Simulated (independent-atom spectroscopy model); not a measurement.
# HgBi₂O₆: ion backscattering

Material: HgBi₂O₆, density 9.138 g/cm³ (from a DFT-relaxed cell). Simulated ion backscattering from a thin film (Rutherford cross sections with L'Ecuyer screening, mean atomic weights, no energy loss or resonances); ideal resolution, and atoms about as light as the ion give no peak.

Input settings:

```yaml
task: "rbs"
elements: ["Hg", "Bi", "O"]
counts: [1, 2, 6]
density: 9.138   # g/cm^3
ion: "He"
ion_energy: 1.0   # MeV
scattering_angle: 165   # deg
```

Conditions: 1 MeV ⁴He ions, scattering angle 165°.

```
energy (keV)  assignment  relative intensity  kinematic factor  cross section (b/sr)
         366           O                 2.5            0.3659                 0.302
         925          Hg                46.5            0.9245                  33.1
         927          Bi               100.0            0.9275                  35.6
```

**Question.** How do the shares of the listed intensity compare with the atomic fractions?

**Answer.** Bi: 67.1 % of the intensity, 22.2 % of the atoms; Hg: 31.2 % of the intensity, 11.1 % of the atoms; O: 1.7 % of the intensity, 66.7 % of the atoms. The Rutherford cross section grows roughly as Z².
